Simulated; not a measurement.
An unnamed-code run. Input:

Unnamed-code input:
```yaml
crystal:
  lattice:
    - [1.7733492565, -6.7790099787, 0.0]
    - [1.7733492565, 6.7790099787, 0.0]
    - [0.0, 0.0, 3.5803070557]
  atoms:
    - { symbol: Ti, position: [0.8968627405, 0.1031372595, 0.75] }
    - { symbol: Ti, position: [0.1031372595, 0.8968627405, 0.25] }
    - { symbol: Si, position: [0.5591506831, 0.4408493169, 0.75] }
    - { symbol: Si, position: [0.4408493169, 0.5591506831, 0.25] }
    - { symbol: Si, position: [0.2497774674, 0.7502225326, 0.75] }
    - { symbol: Si, position: [0.7502225326, 0.2497774674, 0.25] }
kpoints:
  mp_grid: { grid: [12, 12, 11] }
basis: { xc_grid: 2 }
hamiltonian:
  xc: pbe
  pseudopotentials: { paw: { folder: ./paw }, kind: paw }
scf:
  occupations: { method: gaussian, width: 0.05 }
relax:
  f_tol: 0.01
  max_steps: 60
  cell: { stress_tol: 0.015 }
output: { eigenvalues: true }
```

Output (shortened):

```
Relaxation: its limit of steps is 60 (relax.max_steps)
Pseudopotentials: kind: paw
Pseudopotential: Ti, paw, valence charge 12
Pseudopotential: Si, paw, valence charge 4
Functional definition: PBE
Crystal: 6 atoms, lattice volume = 86.082 Å³
Basis set: ecut = 420 eV, 1685 PW (Γ), exchange–correlation on 96×96×48 points (8 copies of the dense FFT grid, shifted against one another)
Bands: 26, of which v1, the nominal top of the filled ones, is band 20 counted from 1 (19 counted from 0)
Symmetry: 8 space group operations
Space group: Cmcm (ITA 63), of the structure as read, at distance tolerance 4.4e-5 Å
k-points: 258 of 1584
Initial density: superposition of atomic densities (chi_scale 0.1, normalization cell, long waves kept (reshape's long-wave potential 0.03 eV rms))
Initial wavefunctions: pseudopotential atomic-orbital guess
Eigensolver: davidson
Functional: x = pbe(κ = 0.804, μ = 0.2195149727645171), c = pbe(β = 0.06672455060314922)
all-band conjugate gradients solve this SCF's bands
SCF 1 converged in 8 iterations: F = -7545.970753 eV  dr2 = 9.20e-9
relax step   1: F+E_penalty+E_count = -7545.97075344 eV  Δ(F+E_penalty+E_count) = +0.000e0 eV  max|allowed force component| = 1.181e-2 eV/Å  Δτ_max = 0.0000 Å  P = +0.001 GPa  Ω = 86.082 Å³  (8 SCF iters, dr2 threshold 1.00e-7 eV, accepted)
density extrapolation: transplant  |δρ|_rms = 2.908e-2 e/Å³  SAD shift = 8.908e-4 e/Å³
Crystal: 6 atoms, lattice volume = 86.096 Å³
Initial density: handed on by an earlier stage of this run
Initial wavefunctions: those handed on with the density
SCF 2 converged in 6 iterations: F = -7545.970786 eV  dr2 = 2.26e-11
relax step   2: F+E_penalty+E_count = -7545.97078618 eV  Δ(F+E_penalty+E_count) = -3.274e-5 eV  max|allowed force component| = 4.257e-3 eV/Å  Δτ_max = 0.0008 Å  P = -0.002 GPa  Ω = 86.096 Å³  energy of the carried Pulay correction = -2.410e-6 eV  (6 SCF …
Crystal: 6 atoms, lattice volume = 86.096 Å³
Initial wavefunctions: pseudopotential atomic-orbital guess (no wavefunctions were taken with the density)
SCF 3 converged in 9 iterations: F = -7545.970788 eV  dr2 = 1.22e-17
relax step   3: F+E_penalty+E_count = -7545.97078850 eV  Δ(F+E_penalty+E_count) = -2.316e-6 eV  max|allowed force component| = 4.256e-3 eV/Å  Δτ_max = 0.0000 Å  P = -0.002 GPa  Ω = 86.096 Å³  stress off target by 1.03e-2 GPa  SCF on the basis re-selected at …
SCF converged after 9 iterations
Stability not checked: this state was not tested for a lower state beside it, because too few of the mixer's solves of this state at the end of the SCF gave a …
Free energy (F): -7545.970788 eV
Harris-Foulkes:  -7545.970788 eV  (|F-HF|=0.00e0)
Internal energy: -7545.968569 eV  (E = F + TS)
E sigma→0 (E₀):  -7545.969679 eV
Entropy (-TS):   -0.002219 eV (-0.370 meV/atom)
Fermi energy:    12.747438 eV
--- Per-component energies (eV) ---
  E_band       = -231.968014
  E_kinetic    = 734.704659
  E_local      = -2188.378344  (includes V_loc(G=0)·N_el)
  E_nonlocal   = 211.874378
  E_hartree    = 926.959075
  E_xc         = -464.319009
  E_vxc        = -490.467888  (∫ρ·V_xc dr)
  E_paw        = -4130.519554  (= ΣΔE_a)
  E_vpaw       = -353.618961  (= ΣTr[D̂ρ^β])
  E_aug_tail   = -0.000007  (compensation charges beyond the density's cutoff)
  E_ewald      = -2636.289767
  E_smearing   = -0.002219  (= −TS)
  E_closure    =  0.000000  (closes the sum)
  Σ components = -7545.970788   (vs F -7545.970788, Δ=0.00e0)
--- Forces (eV/Å), atoms counted from 1 ---
  atom   1  Ti     0.00000000     0.00017582     0.00000000
  atom   2  Ti     0.00000000    -0.00017582     0.00000000
  atom   3  Si     0.00000000    -0.00425563     0.00000000
  atom   4  Si     0.00000000     0.00425563     0.00000000
  atom   5  Si     0.00000000     0.00242058     0.00000000
  atom   6  Si     0.00000000    -0.00242058     0.00000000
  max |Σ_I F_I| component: 0.00e0 eV/Å
--- Stress (GPa, compression-positive) ---
       -0.001653       0.000000       0.000000
        0.000000      -0.010268       0.000000
        0.000000       0.000000       0.004700
  P = ⅓ Tr σ = -0.0024 GPa (-0.024 kbar)
  The stress holds the Pulay correction. Without it, at fixed plane waves, as pw.x and ABINIT print it: P = -0.0289 GPa
  The stress includes an estimate of the error left by incomplete SCF convergence (largest component  0.0000 GPa; it does not cover the PAW one-centre terms).
--- Band table (eV; the first three rows and the last of 258) ---
  k-point 0: bands = ["-44.0779", "-44.0691", "-20.4329", "-20.3972", "-20.3869", "-20.3849", "-20.3617", "-20.3493", "-0.2621", "1.9571", "4.2233", "9.3628", "9.6698", "9.8330", "10.2295", "10.2337", "10.6200", "10.6754", "10.7097", "13.2055", "13.4373", …
  k-point 1: bands = ["-44.0774", "-44.0690", "-20.4316", "-20.3965", "-20.3927", "-20.3847", "-20.3661", "-20.3489", "-0.1650", "2.0394", "4.3110", "8.3365", "9.3119", "9.8879", "10.2130", "10.5991", "10.6438", "10.6991", "11.0124", "12.9969", "13.2967", …
  k-point 2: bands = ["-44.0762", "-44.0688", "-20.4291", "-20.4069", "-20.3946", "-20.3842", "-20.3767", "-20.3496", "0.1243", "2.2857", "4.5492", "7.0371", "8.2111", "10.0179", "10.0397", "10.6611", "10.7431", "10.8364", "11.7145", "12.6003", "13.0486", …
  k-point 257: bands = ["-44.0707", "-44.0695", "-20.4485", "-20.4476", "-20.3865", "-20.3846", "-20.3737", "-20.3660", "2.4803", "3.0437", "3.4828", "4.0163", "8.8188", "9.1116", "9.5492", "9.7280", "10.6368", "10.8230", "11.5743", "12.1915", "12.9351", …
  band table: 26 of 26 bands, residual norms ≤ 1.0e-3 eV
--- Relaxed structure (2 steps of the walk, 2 accepted, 1 SCFs on fresh bases) ---
  F+E_penalty+E_count = -7545.97078850 eV   max|allowed force component| = 4.256e-3 eV/Å   (the final SCF, on the basis selected at the relaxed cell)
to start a new deck from the relaxed geometry:
  cell:  # Å, volume = 86.0963 Å³
    - [1.7730255084255748, -6.783440540369408, 0.0]
    - [1.7730255084255748, 6.783440540369408, 0.0]
    - [0.0, 0.0, 3.5792282224080636]
  atoms:
    - { symbol: Ti, position: [0.8968383063339285, 0.1031616936660717, 0.75] }
    - { symbol: Ti, position: [0.1031616936660717, 0.8968383063339285, 0.25] }
    - { symbol: Si, position: [0.5591671326285517, 0.44083286737144856, 0.75] }
    - { symbol: Si, position: [0.44083286737144856, 0.5591671326285517, 0.25] }
    - { symbol: Si, position: [0.2497186676094949, 0.7502813323905053, 0.75] }
    - { symbol: Si, position: [0.7502813323905053, 0.2497186676094949, 0.25] }
```

Cost: around 90 core-seconds (rough) on shared cores.

The cell was relaxed with PBE under the symmetry of its start. The run is not spin-polarised.

Potentials: the earlier of the program's two PAW sets.

The unnamed code is a plane-wave DFT program.
